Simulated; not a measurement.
Zn4Te3S:
```yaml
crystal:
  lattice:
    - [4.17778, 0.00000, 0.00000]
    - [0.00000, 4.17778, 0.00000]
    - [0.00000, 0.00000, 11.70709]
  atoms:
    - { symbol: Zn, position: [0.50000, 0.00000, 0.89853] }
    - { symbol: S, position: [0.00000, 0.00000, 0.00000] }
    - { symbol: Zn, position: [0.00000, 0.50000, 0.10147] }
    - { symbol: Te, position: [0.50000, 0.50000, 0.23433] }
    - { symbol: Zn, position: [0.50000, 0.00000, 0.36681] }
    - { symbol: Te, position: [0.00000, 0.00000, 0.50000] }
    - { symbol: Zn, position: [0.00000, 0.50000, 0.63319] }
    - { symbol: Te, position: [0.50000, 0.50000, 0.76567] }
```

Relaxed with PBEsol. Special points in fractions of this cell's reciprocal vectors: Γ (0.000, 0.000, 0.000); X (0.000, 0.500, 0.000); M (0.500, 0.500, 0.000); Z (0.000, 0.000, 0.500); R (0.000, 0.500, 0.500); A (0.500, 0.500, 0.500).

**Question.** List the band energies nearest the valence-band maximum at these points for PBEsol (plane waves, PAW).

**Answer.** In eV from the valence-band maximum; about four levels below and three above (degenerate sets whole), none deeper than 8.9 eV; points with the same levels are listed once.

| k | below | above |
|---|---|---|
| Γ | -1.12 -1.12 -0.20 0.00 0.00 | 1.06 2.18 2.45 |
| X | -1.03 -0.75 -0.71 -0.66 | 1.47 2.19 3.19 |
| M | -2.43 -2.35 -2.35 -2.17 | 2.17 2.42 2.42 2.42 |
| Z | -0.69 -0.69 -0.27 -0.27 | 2.05 2.05 2.68 |
| R | -1.79 -0.73 -0.71 -0.68 | 2.07 2.73 2.79 |
| A | -2.67 -2.67 -2.67 -2.50 -2.40 | 3.02 3.03 3.03 |

Space group P-4m2. The start of the workflow was typed in or built on a structure type; neither database checked (COD, Materials Project) lists it. Whether it is the stable phase at ambient conditions was not checked. Symmetry was held in the PBEsol relaxation; its stability against distortions is not shown here. Scalar-relativistic: spin–orbit coupling is off unless named, which matters more the heavier the elements.

Potentials: the earlier of the program's two PAW sets. The files were generated under PBE; for other functionals the program regenerates the frozen cores, and for LDA and PBEsol the local potential too.
